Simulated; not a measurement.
A run. Input:

Input:
```yaml
crystal:
  lattice:
    - [3.2099170101, 0.0, 0.0]
    - [-1.604958505, 2.7798696748, 0.0]
    - [0.0, 0.0, 5.1406120895]
  atoms:
    - { symbol: Mg, position: [0.3333333333, 0.6666666667, 0.75] }
    - { symbol: Mg, position: [0.6666666667, 0.3333333333, 0.25] }
kpoints:
  mp_grid: { grid: [15, 15, 8] }
  band_path:
    path:
      - [[0.0, 0.0, 0.0], [0.5, 0.0, 0.0], [0.3333333333, 0.3333333333, 0.0], [0.0, 0.0, 0.0], [0.0, 0.0, 0.5], [0.5, 0.0, 0.5], [0.3333333333, 0.3333333333, 0.5], [0.0, 0.0, 0.5]]  # Γ-M-K-Γ-A-L-H-A
      - [[0.5, 0.0, 0.5], [0.5, 0.0, 0.0]]  # L-M
      - [[0.3333333333, 0.3333333333, 0.5], [0.3333333333, 0.3333333333, 0.0]]  # H-K
    npoints: 12
basis: { xc_grid: 2 }
hamiltonian:
  xc: pbe
  pseudopotentials: { kind: paw }
scf:
  n_extra_bands: 8
  convergence: { dr2_threshold: 0.0000000001 }
  occupations: { method: gaussian, width: 0.1 }
checkpoint: { write: metal.run }
output:
  forces: true
  stress: true
  eigenvalues: true
  cutoff_correction: 700 eV
  dos:
    e_range: [-15.0, 12.0]
    de: 0.05
    nscf_kmesh: { grid: [22, 22, 12] }
    projected: { site_lists: { cell: [Mg] } }
```

Output (shortened):

```
Pseudopotential: Mg, paw, valence charge 10
Functional definition: PBE
Crystal: 2 atoms, lattice volume = 45.870 Å³
Basis set: ecut = 420 eV, 905 PW (Γ), exchange–correlation on 48×48×72 points (8 copies of the dense FFT grid, shifted against one another)
Bands: 18, of which v1, the nominal top of the filled ones, is band 10 counted from 1 (9 counted from 0)
Symmetry: 24 space group operations
Space group: P63/mmc (ITA 194), of the structure as read, at distance tolerance 3.6e-5 Å
k-points: 135 of 1800
SCF iter   1: F=—  HF=-3847.607438 eV  |F-HF|=—  |Δ(HF+E_count)|=         —  Δρ=9.57e-4  dr2=5.12e-4  ethr=1.77e-3  ⟨swp⟩=5.1  Hψ=11819  notcnv=0  defer=118
preconditioner: auto → none
SCF iter   2: F=—  HF=-3847.607270 eV  |F-HF|=—  |Δ(HF+E_count)|=   1.68e-4  Δρ=6.53e-4  dr2=2.43e-4  ethr=2.56e-6  ⟨swp⟩=2.4  Hψ=4623  notcnv=0  defer=152
SCF iter   3: F=—  HF=-3847.607283 eV  |F-HF|=—  |Δ(HF+E_count)|=   1.29e-5  Δρ=2.72e-4  dr2=1.84e-5  ethr=1.21e-6  ⟨swp⟩=2.0  Hψ=3182  notcnv=0  defer=152
SCF iter   4: F=—  HF=-3847.607273 eV  |F-HF|=—  |Δ(HF+E_count)|=   1.07e-5  Δρ=9.94e-5  dr2=1.85e-6  ethr=9.22e-8  ⟨swp⟩=2.1  Hψ=3292  notcnv=0  defer=152
SCF iter   5: F=—  HF=-3847.607271 eV  |F-HF|=—  |Δ(HF+E_count)|=   2.08e-6  Δρ=2.51e-5  dr2=9.61e-8  ethr=9.23e-9  ⟨swp⟩=2.0  Hψ=3452  notcnv=0  defer=152
SCF iter   6: F=—  HF=-3847.607270 eV  |F-HF|=—  |Δ(HF+E_count)|=   1.21e-7  Δρ=5.16e-6  dr2=4.14e-9  ethr=4.81e-10  ⟨swp⟩=2.0  Hψ=3244  notcnv=0  defer=152
SCF iter   7: F=—  HF=-3847.607270 eV  |F-HF|=—  |Δ(HF+E_count)|=   5.47e-9  Δρ=7.79e-7  dr2=1.06e-10  ethr=2.07e-11  ⟨swp⟩=2.0  Hψ=3229  notcnv=0  defer=152
SCF iter   8: F=-3847.607270 eV  HF=-3847.607270 eV  |F-HF|=5.91e-12  |Δ(HF+E_count)|=  1.25e-10  Δρ=1.28e-7  dr2=2.49e-12  ethr=1.00e-12  ⟨swp⟩=7.3  Hψ=8418  notcnv=0
SCF 1 converged in 8 iterations: F = -3847.607270 eV  dr2 = 2.49e-12
NSCF: frozen V_eff on 111 k-points
NSCF: frozen V_eff on 364 k-points
SCF converged after 8 iterations
Free energy (F): -3847.607270 eV
Harris-Foulkes:  -3847.607270 eV  (|F-HF|=5.91e-12)
Internal energy: -3847.602394 eV  (E = F + TS)
E sigma→0 (E₀):  -3847.604832 eV
Entropy (-TS):   -0.004876 eV (-2.438 meV/atom)
Estimated correction to a cutoff of 700 eV: -0.000458 eV
Fermi energy:    5.658222 eV
--- Per-component energies (eV) ---
  E_band       = -714.764271
  E_kinetic    = 149.669474
  E_local      = -3240.206528  (includes V_loc(G=0)·N_el)
  E_nonlocal   = 191.359249
  E_hartree    = 1157.121390
  E_xc         = -56.830016
  E_vxc        = -73.311885  (∫ρ·V_xc dr)
  E_paw        = -585.033995  (= ΣΔE_a)
  E_vpaw       = -56.517440  (= ΣTr[D̂ρ^β])
  E_aug_tail   = -0.000007  (compensation charges beyond the density's cutoff)
  E_ewald      = -1463.681960
  E_smearing   = -0.004876  (= −TS)
  E_closure    = 0.000000  (closes the sum)
  Σ components = -3847.607270   (vs F -3847.607270, Δ=0.00e0)
  [band-id]    e_kinetic+e_local+e_nonlocal+2·e_hartree+e_vxc+e_vpaw+e_augmentation_tail = -714.764358   (vs E_band -714.764271, Δ=-8.69e-5)
--- Forces (eV/Å), atoms counted from 1 ---
  atom   1  Mg     0.00000000     0.00000000     0.00000000
  atom   2  Mg     0.00000000     0.00000000     0.00000000
  max |Σ_I F_I| component: 0.00e0 eV/Å
--- Stress (GPa, compression-positive) ---
        0.006755       0.000000       0.000000
        0.000000       0.006755       0.000000
        0.000000       0.000000       0.001220
  P = ⅓ Tr σ = 0.0049 GPa (0.049 kbar)
--- Band table (eV; the first three rows and the last of 135) ---
  k-point 0: bands = ["-70.3403", "-70.3371", "-37.1113", "-37.0824", "-37.0824", "-37.0775", "-37.0771", "-37.0771", "-1.2766", "4.0513", "4.5451", "16.4490", "16.4490", "16.5400", "16.5400", "17.5353", "18.9246", "20.3219"]
  k-point 1: bands = ["-70.3401", "-70.3372", "-37.1100", "-37.0822", "-37.0822", "-37.0788", "-37.0773", "-37.0773", "-1.1870", "2.9973", "5.7528", "16.5198", "16.5198", "16.6007", "16.6007", "16.7763", "18.9868", "19.2342"]
  k-point 2: bands = ["-70.3398", "-70.3376", "-37.1064", "-37.0824", "-37.0817", "-37.0817", "-37.0779", "-37.0779", "-0.9189", "1.8879", "7.3230", "14.9196", "16.7247", "16.7247", "16.7765", "16.7765", "19.1008", "19.1563"]
  k-point 134: bands = ["-70.3367", "-70.3367", "-37.1035", "-37.1035", "-37.0956", "-37.0956", "-37.0835", "-37.0835", "5.8280", "5.8280", "6.3190", "6.3190", "7.1614", "7.1614", "16.7426", "16.7426", "16.9403", "16.9403"]
```

Cost: roughly 23 core-seconds on shared cores.

Space group P6_3/mmc (hcp (Mg type)). The PBE relaxation kept the symmetry of its start.

Potentials: the later of the program's two PAW sets.

The program is a plane-wave DFT code.
